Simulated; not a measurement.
Input file for the program:

Input:
```yaml
crystal:
  lattice:
    - [5.773088, 0.0, 0.0]
    - [0.0, 5.773088, 0.0]
    - [0.0, 0.0, 5.773088]
  atoms:
    - { symbol: Cs, position: [0.0, 0.0, 0.0] }
    - { symbol: Pb, position: [0.5, 0.5, 0.5] }
    - { symbol: Br, position: [0.0, 0.5, 0.5] }
    - { symbol: Br, position: [0.5, 0.5, 0.0] }
    - { symbol: Br, position: [0.5, 0.0, 0.5] }
kpoints:
  mp_grid: { grid: [4, 4, 4] }
basis: { xc_grid: 2 }
hamiltonian:
  xc: pbe
  pseudopotentials: { kind: paw }
scf:
  occupations: { method: gaussian, width: 0.05 }
relax:
  f_tol: 0.02
  max_steps: 150
  cell: {}
output: { eigenvalues: true }
```

Output (shortened):

```
Pseudopotential: Cs, paw, valence charge 9
Pseudopotential: Pb, paw, valence charge 14
Pseudopotential: Br, paw, valence charge 7
Functional definition: PBE
Crystal: 5 atoms, lattice volume = 192.409 Å³
Basis set: ecut = 420 eV, 3791 PW (Γ), exchange–correlation on 80×80×80 points (8 copies of the dense FFT grid, shifted against one another)
Bands: 27, of which v1, the nominal top of the filled ones, is band 22 counted from 1 (21 counted from 0)
Symmetry: 48 space group operations
Space group: Pm-3m (ITA 221), of the structure as read, at distance tolerance 5.8e-5 Å
k-points: 10 of 64
SCF iter   1: F=—  HF=-25933.046618 eV  |F-HF|=—  |Δ(HF+E_count)|=         —  Δρ=6.89e-4  dr2=1.17e-3  ethr=1.77e-3  ⟨swp⟩=7.9  Hψ=1448  notcnv=0
preconditioner: auto → Resta (q_TF=auto, 2.134 Å⁻¹)
SCF iter   2: F=—  HF=-25933.046622 eV  |F-HF|=—  |Δ(HF+E_count)|=   4.05e-6  Δρ=4.02e-4  dr2=3.01e-4  ethr=2.66e-6  ⟨swp⟩=3.1  Hψ=696  notcnv=0
SCF iter   3: F=—  HF=-25933.046665 eV  |F-HF|=—  |Δ(HF+E_count)|=   4.32e-5  Δρ=1.00e-4  dr2=1.28e-5  ethr=6.84e-7  ⟨swp⟩=2.0  Hψ=470  notcnv=0
SCF iter   4: F=—  HF=-25933.046637 eV  |F-HF|=—  |Δ(HF+E_count)|=   2.80e-5  Δρ=3.53e-5  dr2=1.72e-6  ethr=2.92e-8  ⟨swp⟩=2.0  Hψ=449  notcnv=0
iter 5 did not close the SCF: its close was put off for the readings that it lacked (scf_convergence_deferred on its scf_iter line)
SCF iter   5: F=-25933.046640 eV  HF=-25933.046640 eV  |F-HF|=1.63e-7  |Δ(HF+E_count)|=   3.49e-6  Δρ=5.13e-6  dr2=5.66e-8  ethr=3.92e-9  ⟨swp⟩=2.0  Hψ=470  notcnv=0
SCF iter   6: F=-25933.046640 eV  HF=-25933.046640 eV  |F-HF|=3.72e-9  |Δ(HF+E_count)|=   1.87e-7  Δρ=9.21e-7  dr2=1.68e-9  ethr=1.29e-10  ⟨swp⟩=8.0  Hψ=1375  notcnv=0
SCF 1 converged in 6 iterations: F = -25933.046640 eV  dr2 = 1.68e-9
relax step   1: F+E_penalty+E_count = -25933.04664040 eV  Δ(F+E_penalty+E_count) = +0.000e0 eV  max|allowed force component| = 0.0 eV/Å  Δτ_max = 0.0000 Å  P = +2.990 GPa  Ω = 192.409 Å³  (6 SCF iters, dr2 threshold 1.00e-7 eV, accepted)
Crystal: 5 atoms, lattice volume = 207.911 Å³
Basis set: ecut = 420 eV, 3959 PW (Γ), exchange–correlation on 80×80×80 points (8 copies of the dense FFT grid, shifted against one another)
iter 1 solved again at ethr=3.08e-5 eV; its pass at ethr=3.10e-3 eV (dr2=1.36e-2 eV) is discarded
SCF iter   1: F=—  HF=-25933.231381 eV  |F-HF|=—  |Δ(HF+E_count)|=         —  Δρ=1.42e-3  dr2=1.24e-2  ethr=3.08e-5  ⟨swp⟩=2.1  Hψ=1873  notcnv=0
preconditioner: auto → Resta (q_TF=auto, 2.106 Å⁻¹)
SCF iter   2: F=—  HF=-25933.227796 eV  |F-HF|=—  |Δ(HF+E_count)|=   3.59e-3  Δρ=7.91e-4  dr2=3.43e-3  ethr=2.82e-5  ⟨swp⟩=2.6  Hψ=408  notcnv=0
SCF iter   3: F=—  HF=-25933.226753 eV  |F-HF|=—  |Δ(HF+E_count)|=   1.04e-3  Δρ=2.32e-4  dr2=2.98e-4  ethr=7.80e-6  ⟨swp⟩=2.2  Hψ=381  notcnv=0
SCF iter   4: F=—  HF=-25933.226810 eV  |F-HF|=—  |Δ(HF+E_count)|=   5.71e-5  Δρ=5.01e-5  dr2=7.67e-6  ethr=6.77e-7  ⟨swp⟩=2.0  Hψ=393  notcnv=0
SCF iter   5: F=-25933.226817 eV  HF=-25933.226817 eV  |F-HF|=1.95e-7  |Δ(HF+E_count)|=   6.84e-6  Δρ=6.96e-6  dr2=1.04e-7  ethr=1.14e-9  ⟨swp⟩=7.0  Hψ=1565  notcnv=0
SCF 2 converged in 5 iterations: F = -25933.226817 eV  dr2 = 1.04e-7
relax step   2: F+E_penalty+E_count = -25933.22681689 eV  Δ(F+E_penalty+E_count) = -1.802e-1 eV  max|allowed force component| = 0.0 eV/Å  Δτ_max = 0.0000 Å  P = +0.896 GPa  Ω = 207.911 Å³  energy of the carried Pulay correction = -8.775e-4 eV  (5 SCF iters, …
Crystal: 5 atoms, lattice volume = 215.336 Å³
Basis set: ecut = 420 eV, 4169 PW (Γ), exchange–correlation on 80×80×80 points (8 copies of the dense FFT grid, shifted against one another)
iter 1 solved again at ethr=6.62e-6 eV; its pass at ethr=3.10e-3 eV (dr2=2.91e-3 eV) is discarded
SCF iter   1: F=—  HF=-25933.251286 eV  |F-HF|=—  |Δ(HF+E_count)|=         —  Δρ=6.40e-4  dr2=2.65e-3  ethr=6.62e-6  ⟨swp⟩=2.4  Hψ=1797  notcnv=0
preconditioner: auto → Resta (q_TF=auto, 2.094 Å⁻¹)
SCF iter   2: F=—  HF=-25933.250499 eV  |F-HF|=—  |Δ(HF+E_count)|=   7.87e-4  Δρ=3.46e-4  dr2=7.09e-4  ethr=6.03e-6  ⟨swp⟩=2.6  Hψ=372  notcnv=0
SCF iter   3: F=—  HF=-25933.250276 eV  |F-HF|=—  |Δ(HF+E_count)|=   2.23e-4  Δρ=1.08e-4  dr2=6.89e-5  ethr=1.61e-6  ⟨swp⟩=2.2  Hψ=387  notcnv=0
SCF iter   4: F=—  HF=-25933.250363 eV  |F-HF|=—  |Δ(HF+E_count)|=   8.72e-5  Δρ=2.23e-5  dr2=1.60e-6  ethr=1.57e-7  ⟨swp⟩=2.1  Hψ=414  notcnv=0
SCF iter   5: F=-25933.250364 eV  HF=-25933.250364 eV  |F-HF|=4.81e-8  |Δ(HF+E_count)|=   1.44e-6  Δρ=3.42e-6  dr2=2.71e-8  ethr=1.14e-9  ⟨swp⟩=8.2  Hψ=1414  notcnv=0
SCF 3 converged in 5 iterations: F = -25933.250364 eV  dr2 = 2.71e-8
relax step   3: F+E_penalty+E_count = -25933.25036422 eV  Δ(F+E_penalty+E_count) = -2.355e-2 eV  max|allowed force component| = 0.0 eV/Å  Δτ_max = 0.0000 Å  P = +0.161 GPa  Ω = 215.336 Å³  energy of the carried Pulay correction = -1.274e-3 eV  (5 SCF iters, …
Crystal: 5 atoms, lattice volume = 217.217 Å³
iter 1 solved again at ethr=9.20e-7 eV; its pass at ethr=3.10e-3 eV (dr2=4.05e-4 eV) is discarded
SCF iter   1: F=—  HF=-25933.251144 eV  |F-HF|=—  |Δ(HF+E_count)|=         —  Δρ=1.58e-4  dr2=1.64e-4  ethr=9.20e-7  ⟨swp⟩=3.0  Hψ=1591  notcnv=0
preconditioner: auto → Resta (q_TF=auto, 2.091 Å⁻¹)
SCF iter   2: F=—  HF=-25933.251097 eV  |F-HF|=—  |Δ(HF+E_count)|=   4.68e-5  Δρ=8.39e-5  dr2=4.27e-5  ethr=3.72e-7  ⟨swp⟩=2.6  Hψ=421  notcnv=0
SCF iter   3: F=—  HF=-25933.251178 eV  |F-HF|=—  |Δ(HF+E_count)|=   8.07e-5  Δρ=2.67e-5  dr2=4.47e-6  ethr=9.71e-8  ⟨swp⟩=2.2  Hψ=389  notcnv=0
SCF iter   4: F=—  HF=-25933.251178 eV  |F-HF|=—  |Δ(HF+E_count)|=   2.90e-7  Δρ=5.60e-6  dr2=9.73e-8  ethr=1.02e-8  ⟨swp⟩=2.1  Hψ=423  notcnv=0
SCF iter   5: F=-25933.251178 eV  HF=-25933.251178 eV  |F-HF|=2.54e-9  |Δ(HF+E_count)|=   8.35e-8  Δρ=9.73e-7  dr2=2.05e-9  ethr=1.47e-10  ⟨swp⟩=6.8  Hψ=1227  notcnv=0
SCF 4 converged in 5 iterations: F = -25933.251178 eV  dr2 = 2.05e-9
relax step   4: F+E_penalty+E_count = -25933.25117763 eV  Δ(F+E_penalty+E_count) = -8.134e-4 eV  max|allowed force component| = 0.0 eV/Å  Δτ_max = 0.0000 Å  P = -0.004 GPa  Ω = 217.217 Å³  energy of the carried Pulay correction = -1.372e-3 eV  (5 SCF iters, …
Crystal: 5 atoms, lattice volume = 217.217 Å³
Basis set: ecut = 420 eV, 4169 PW (Γ), exchange–correlation on 90×90×90 points (8 copies of the dense FFT grid, shifted against one another)
iter 1 solved again at ethr=2.15e-7 eV; its pass at ethr=3.10e-3 eV (dr2=9.46e-5 eV) is discarded
SCF iter   1: F=—  HF=-25933.252273 eV  |F-HF|=—  |Δ(HF+E_count)|=         —  Δρ=8.01e-5  dr2=2.75e-6  ethr=2.15e-7  ⟨swp⟩=3.6  Hψ=2268  notcnv=0
preconditioner: auto → Resta (q_TF=auto, 2.091 Å⁻¹)
SCF iter   2: F=—  HF=-25933.252251 eV  |F-HF|=—  |Δ(HF+E_count)|=   2.18e-5  Δρ=3.95e-5  dr2=5.45e-7  ethr=6.24e-9  ⟨swp⟩=2.0  Hψ=469  notcnv=0
SCF iter   3: F=—  HF=-25933.252256 eV  |F-HF|=—  |Δ(HF+E_count)|=   5.61e-6  Δρ=6.68e-6  dr2=1.70e-8  ethr=1.24e-9  ⟨swp⟩=2.0  Hψ=473  notcnv=0
SCF iter   4: F=—  HF=-25933.252256 eV  |F-HF|=—  |Δ(HF+E_count)|=   1.35e-7  Δρ=2.69e-7  dr2=8.27e-11  ethr=3.87e-11  ⟨swp⟩=2.4  Hψ=462  notcnv=0
SCF iter   5: F=-25933.252256 eV  HF=-25933.252256 eV  |F-HF|=2.55e-11  |Δ(HF+E_count)|=  1.86e-10  Δρ=8.38e-8  dr2=7.03e-12  ethr=1.00e-12  ⟨swp⟩=7.7  Hψ=1338  notcnv=0
SCF 5 converged in 5 iterations: F = -25933.252256 eV  dr2 = 7.03e-12
relax step   5: F+E_penalty+E_count = -25933.25225647 eV  Δ(F+E_penalty+E_count) = -1.079e-3 eV  max|allowed force component| = 0.0 eV/Å  Δτ_max = 0.0000 Å  P = -0.007 GPa  Ω = 217.217 Å³  stress off target by 7.02e-3 GPa  SCF on the basis re-selected at this …
basis re-selected at this cell: Δ(F+E_penalty+E_count) = -1.079e-3 eV, ΔP = -0.003 GPa vs the last step
the relaxation is at rest under the 48 symmetry operations that the run kept from its start: a minimum is not shown …
SCF converged after 5 iterations
Stability not checked: this state was not tested for a lower state beside it, because too few of the mixer's solves of this state at the end of the SCF gave a …
Free energy (F): -25933.252256 eV
Harris-Foulkes:  -25933.252256 eV  (|F-HF|=2.55e-11)
Internal energy: -25933.252256 eV  (E = F + TS)
E sigma→0 (E₀):  -25933.252256 eV
Fermi energy:    3.764434 eV
--- Per-component energies (eV) ---
  E_band       = -265.716414
  E_kinetic    = 827.350516
  E_local      = -2738.687894  (includes V_loc(G=0)·N_el)
  E_nonlocal   = 590.745280
  E_hartree    = 1004.643264
  E_xc         = -1188.725871
  E_vxc        = -569.318795  (∫ρ·V_xc dr)
  E_paw        = -22209.234688  (= ΣΔE_a)
  E_vpaw       = -385.092123  (= ΣTr[D̂ρ^β])
  E_aug_tail   = 0.000043  (compensation charges beyond the density's cutoff)
  E_ewald      = -2219.342906
  E_smearing   =  0.000000  (= −TS)
  E_closure    = 0.000000  (closes the sum)
  Σ components = -25933.252256   (vs F -25933.252256, Δ=0.00e0)
  [band-id]    e_kinetic+e_local+e_nonlocal+2·e_hartree+e_vxc+e_vpaw+e_augmentation_tail = -265.716446   (vs E_band -265.716414, Δ=-3.25e-5)
--- Forces (eV/Å), atoms counted from 1 ---
  atom   1  Cs     0.00000000     0.00000000     0.00000000
  atom   2  Pb     0.00000000     0.00000000     0.00000000
  atom   3  Br     0.00000000     0.00000000     0.00000000
  atom   4  Br     0.00000000     0.00000000     0.00000000
  atom   5  Br     0.00000000     0.00000000     0.00000000
  max |Σ_I F_I| component: 0.0 eV/Å
--- Stress (GPa, compression-positive) ---
       -0.007020       0.000000       0.000000
        0.000000      -0.007020       0.000000
        0.000000       0.000000      -0.007020
  P = ⅓ Tr σ = -0.0070 GPa (-0.070 kbar)
--- Band table (eV; the first three rows and the last of 10) ---
  k-point 0: bands = ["-18.3224", "-13.7720", "-13.7720", "-13.6680", "-13.6680", "-13.6680", "-11.3693", "-10.8108", "-10.8108", "-5.1052", "-5.1052", "-5.1052", "-3.9412", "-0.8548", "-0.8548", "-0.8548", "1.1674", "1.1674", "1.1674", "1.2546", "1.2546", …
  k-point 1: bands = ["-18.3221", "-13.7720", "-13.7516", "-13.6683", "-13.6683", "-13.6680", "-11.3126", "-10.9037", "-10.8101", "-5.1026", "-5.1012", "-5.1012", "-4.2888", "-0.8118", "-0.8118", "-0.0273", "1.1067", "1.1067", "1.1130", "1.2076", "1.2076", …
  k-point 2: bands = ["-18.3218", "-13.7720", "-13.7308", "-13.6686", "-13.6686", "-13.6680", "-11.2008", "-11.0524", "-10.8095", "-5.1001", "-5.0971", "-5.0971", "-4.5481", "-0.7657", "-0.7657", "0.5786", "1.0324", "1.0324", "1.0608", "1.1727", "1.1727", …
  k-point 9: bands = ["-18.3207", "-13.7075", "-13.7075", "-13.6693", "-13.6693", "-13.6693", "-11.0499", "-11.0499", "-11.0499", "-5.5752", "-5.1300", "-5.1300", "-5.1300", "0.5162", "0.5162", "0.5162", "0.9944", "0.9944", "1.5932", "1.5932", "1.5932", …
--- Relaxed structure (4 steps of the walk, 4 accepted, 1 SCFs on fresh bases) ---
  F+E_penalty+E_count = -25933.25225647 eV   max|allowed force component| = 0.0 eV/Å   (the final SCF, on the basis selected at the relaxed cell)
  cell:  # Å, volume = 217.2169 Å³
    - [6.0112464198458575, 0.0, 0.0]
    - [0.0, 6.0112464198458575, 0.0]
    - [0.0, 0.0, 6.0112464198458575]
  atoms:
    - { symbol: Cs, position: [0.0, 0.0, 0.0] }
    - { symbol: Pb, position: [0.5000000000000001, 0.5000000000000001, 0.5000000000000001] }
    - { symbol: Br, position: [0.0, 0.5000000000000001, 0.5000000000000001] }
    - { symbol: Br, position: [0.5000000000000001, 0.5000000000000001, 0.0] }
    - { symbol: Br, position: [0.5000000000000001, 0.0, 0.5000000000000001] }
```

Cost: very roughly 23 core-seconds on shared cores.

This is a known high-temperature phase of the composition, computed here at zero pressure and temperature. The PBE relaxation kept the symmetry of its start; its stability against distortions is not shown here. Spin–orbit coupling is left out wherever it is not named.

Potentials: the later of the program's two PAW sets.

The program is a plane-wave DFT code.
